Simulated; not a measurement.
Input and command of a calculation (plane waves; scalar-relativistic PAW potentials unless the input names others):

```yaml
crystal:
  lattice:
    - [1.441397131, 0.8321910216, 8.0104564201]
    - [-1.441397131, 0.8321910216, 8.0104564201]
    - [0.0, -1.6643820432, 8.0104564201]
  atoms:
    - { symbol: Zn, position: [0.0, 0.0, 0.0] }
    - { symbol: Ga, position: [0.5, 0.5, 0.5] }
    - { symbol: Rh, position: [0.2477236833, 0.2477236833, 0.2477236833] }
    - { symbol: Rh, position: [0.7522763167, 0.7522763167, 0.7522763167] }
basis:
  ecutwfc: 420
kpoints:
  mp_grid: { grid: [18, 18, 18] }
hamiltonian:
  xc: pbe
scf:
  occupations: { method: gaussian, width: 0.1 }
  initial_density: { chi_scale: 0.0 }
output:
  forces: true
  eigenvalues: true
  stress: true
```

```bash
dft run input.yaml --threads 1 --pin off --max-ram 2560MiB --backend cpu --events-out ev --progress --plain --runs-dir out
```

Abridged log:
```
Basis set: ecut = 420 eV, 1149 PW (Γ), FFT grids on a1−a3, a2−a3, a3, exchange–correlation on 40×40×120 points (8 copies of the dense FFT grid, shifted against one another)
Bands: 36, of which v1, the nominal top of the filled ones, is band 30 counted from 1 (29 counted from 0)
Symmetry: 12 space group operations
k-points: 580 of 5832
SCF iter   1: F=—  HF=-19910.354219 eV  |F-HF|=—  |Δ(HF+E_count)|=         —  Δρ=7.74e-2  dr2=4.88e0  ethr=3.10e-3  ⟨swp⟩=5.5  Hψ=72426  notcnv=0  defer=12
SCF iter   2: F=—  HF=-19909.670008 eV  |F-HF|=—  |Δ(HF+E_count)|=   6.84e-1  Δρ=3.77e-2  dr2=1.73e0  ethr=3.10e-3  ⟨swp⟩=2.0  Hψ=37227  notcnv=0  defer=687
SCF iter   3: F=—  HF=-19909.430646 eV  |F-HF|=—  |Δ(HF+E_count)|=   2.39e-1  Δρ=1.88e-2  dr2=5.04e-1  ethr=2.92e-3  ⟨swp⟩=2.0  Hψ=36207  notcnv=0  defer=682
SCF iter   4: F=—  HF=-19909.342704 eV  |F-HF|=—  |Δ(HF+E_count)|=   8.79e-2  Δρ=6.56e-3  dr2=1.06e-1  ethr=8.54e-4  ⟨swp⟩=2.1  Hψ=33058  notcnv=0  defer=700
SCF iter   5: F=—  HF=-19909.327110 eV  |F-HF|=—  |Δ(HF+E_count)|=   1.56e-2  Δρ=2.03e-3  dr2=4.65e-3  ethr=1.79e-4  ⟨swp⟩=2.0  Hψ=32123  notcnv=0  defer=694
SCF iter   6: F=—  HF=-19909.326629 eV  |F-HF|=—  |Δ(HF+E_count)|=   4.81e-4  Δρ=9.00e-4  dr2=4.33e-4  ethr=7.88e-6  ⟨swp⟩=2.3  Hψ=30002  notcnv=0  defer=691
SCF iter   7: F=—  HF=-19909.326497 eV  |F-HF|=—  |Δ(HF+E_count)|=   1.31e-4  Δρ=4.78e-4  dr2=2.25e-4  ethr=7.34e-7  ⟨swp⟩=2.0  Hψ=27757  notcnv=0  defer=691
SCF iter   8: F=—  HF=-19909.326421 eV  |F-HF|=—  |Δ(HF+E_count)|=   7.60e-5  Δρ=1.73e-4  dr2=3.78e-5  ethr=3.82e-7  ⟨swp⟩=2.2  Hψ=26158  notcnv=0  defer=691
SCF iter   9: F=—  HF=-19909.326423 eV  |F-HF|=—  |Δ(HF+E_count)|=   1.39e-6  Δρ=4.70e-5  dr2=2.44e-6  ethr=6.40e-8  ⟨swp⟩=1.4  Hψ=20703  notcnv=0  defer=691
SCF iter  10: F=—  HF=-19909.326423 eV  |F-HF|=—  |Δ(HF+E_count)|=   3.35e-7  Δρ=1.17e-5  dr2=1.29e-7  ethr=4.13e-9  ⟨swp⟩=2.5  Hψ=31813  notcnv=0  defer=691
SCF iter  11: F=-19909.326422 eV  HF=-19909.326422 eV  |F-HF|=5.42e-9  |Δ(HF+E_count)|=   1.99e-8  Δρ=5.35e-6  dr2=1.03e-8  ethr=1.69e-10  ⟨swp⟩=8.8  Hψ=76566  notcnv=0
the search or the solves at the SCF's close seem to have found levels that the self-consistency loop had missed (the run counts 1). By its estimate they hold under 1e-12 electrons; where the run keeps them, the occupations were computed again with them
SCF 1 converged in 11 iterations: F = -19909.326422 eV  dr2 = 1.03e-8
SCF converged after 11 iterations
Free energy (F): -19909.326422 eV
Harris-Foulkes:  -19909.326422 eV  (|F-HF|=5.42e-9)
Internal energy: -19909.312226 eV  (E = F + TS)
E sigma→0 (E₀):  -19909.319324 eV
Entropy (-TS):   -0.014197 eV (-3.549 meV/atom)
Fermi energy:    16.596750 eV
--- Forces (eV/Å), atoms counted from 1 ---
  atom   1  Zn     0.00000000     0.00000000     0.00000000
  atom   2  Ga     0.00000000     0.00000000     0.00000000
  atom   3  Rh     0.00000000     0.00000000     0.00040668
  atom   4  Rh     0.00000000     0.00000000    -0.00040668
--- Stress (GPa, compression-positive) ---
        0.024976       0.000000       0.000000
        0.000000       0.024976       0.000000
        0.000000       0.000000      -0.008609
  P = ⅓ Tr σ = 0.0138 GPa (0.138 kbar)
```

Apart from outputs, empty bands and the relaxation, which only the reference makes, the input differs from a reference run on usual settings in scf.initial_density.chi_scale: not typed → 0.0. The reference, at the same geometry, ended its own course with pressure 0.01 GPa, largest force 0.000 eV/Å, no gap on the mesh. This run converged in 11 SCF iterations with an energy at zero smearing within 0.01 meV/atom of the reference's, pressure 0.01 GPa, largest force 0.000 eV/Å, no gap on the mesh.

Time: 88 s on 1 thread of Arm Neoverse V1 (shared host), peak memory 1 GiB.